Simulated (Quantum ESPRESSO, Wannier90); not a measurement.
ZrCl₂ (R3m), plane waves to Wannier functions

```
begin unit_cell_cart
ang
   -1.7024050097    2.9486519719    0.0000000000
   -3.4048100195    0.0000000000    0.0000000000
   -1.7024050097    0.9828839906    6.6589270000
end unit_cell_cart
begin atoms_frac
Zr   0.0000700000  0.0000700000 -0.0002100000
Cl   0.4191130000  0.4191130000 -0.2573390000
Cl   0.2477100000  0.2477100000  0.2568700000
end atoms_frac
```

Materials Project entry mp-23162; symmetrised, unrelaxed at this level. COD (Crystallography Open Database) has an entry of this formula and space group (matched by these alone). Level: PBEsol, no spin polarisation, no spin-orbit coupling; pw.x of Quantum ESPRESSO at 53 Ry with PseudoDojo potentials, 10×10×10 k-points, Wannier90. Density: 10×10×10 mesh, cold smearing 0.01 Ry. The cell is built of weakly bound layers, chains or molecules, whose nearest atoms lie 3.79 Å apart. Database cells relaxed without dispersion often hold them too far apart, which can enlarge gaps and weakens couplings between them; spacing and stacking were not compared with the measured crystal.

A tight-binding model is made by disentanglement and projection with no localisation steps (num_iter = 0), so the 11 orbitals stay atom-like: hydrogen-like Zr: d; Cl: p, axes along x, y, z; frozen window up to 2.12 eV relative to the valence-band maximum. It follows pw.x to 2.2 meV rms for states up to 1.8 eV relative to the valence-band maximum. Matrix elements depend on this choice of orbitals and windows.

The 30 largest hoppings ⟨m,0|H|n,R⟩ between different sites (one of each Hermitian pair; signs follow the real orbitals' lobes; the list may end inside a set of equal values):

| m | n | R | distance of the centres (Å) | t (eV) |
|---|---|---|---|---|
| Cl3 py | Zr1 dyz | 1 0 0 | 2.58 | 1.318 |
| Cl2 py | Zr1 dyz | 1 0 0 | 2.58 | -1.317 |
| Cl2 pz | Zr1 dyz | 1 0 0 | 2.63 | -0.903 |
| Cl3 pz | Zr1 dyz | 1 0 0 | 2.62 | -0.903 |
| Cl3 px | Zr1 dxz | 0 0 0 | 2.58 | 0.855 |
| Cl3 px | Zr1 dxz | 0 1 0 | 2.58 | 0.855 |
| Cl2 px | Zr1 dxz | 0 1 0 | 2.58 | -0.854 |
| Cl2 px | Zr1 dxz | 0 0 0 | 2.58 | -0.854 |
| Cl3 px | Zr1 dyz | 0 0 0 | 2.57 | -0.803 |
| Cl3 py | Zr1 dxz | 0 0 0 | 2.59 | -0.803 |
| Cl3 px | Zr1 dyz | 0 1 0 | 2.57 | 0.803 |
| Cl3 py | Zr1 dxz | 0 1 0 | 2.59 | 0.803 |
| Cl2 px | Zr1 dyz | 0 1 0 | 2.58 | -0.802 |
| Cl2 py | Zr1 dxz | 0 1 0 | 2.59 | -0.802 |
| Cl2 px | Zr1 dyz | 0 0 0 | 2.58 | 0.802 |
| Cl2 py | Zr1 dxz | 0 0 0 | 2.59 | 0.802 |
| Cl3 px | Zr1 dxy | 1 0 0 | 2.47 | 0.783 |
| Cl2 px | Zr1 dxy | 1 0 0 | 2.47 | 0.782 |
| Cl2 pz | Zr1 dxz | 0 1 0 | 2.62 | 0.782 |
| Cl2 pz | Zr1 dxz | 0 0 0 | 2.62 | -0.782 |
| Cl3 pz | Zr1 dxz | 0 0 0 | 2.62 | -0.782 |
| Cl3 pz | Zr1 dxz | 0 1 0 | 2.62 | 0.782 |
| Cl3 pz | Zr1 dx2-y2 | 1 0 0 | 2.74 | -0.735 |
| Cl2 pz | Zr1 dx2-y2 | 1 0 0 | 2.74 | 0.733 |
| Cl3 py | Zr1 dx2-y2 | 0 0 0 | 2.53 | 0.691 |
| Cl3 py | Zr1 dx2-y2 | 0 1 0 | 2.53 | 0.691 |
| Cl2 py | Zr1 dx2-y2 | 0 1 0 | 2.53 | 0.691 |
| Cl2 py | Zr1 dx2-y2 | 0 0 0 | 2.53 | 0.691 |
| Zr1 dx2-y2 | Zr1 dxy | 1 -1 0 | 3.13 | 0.681 |
| Zr1 dx2-y2 | Zr1 dxy | 1 0 0 | 3.13 | -0.681 |
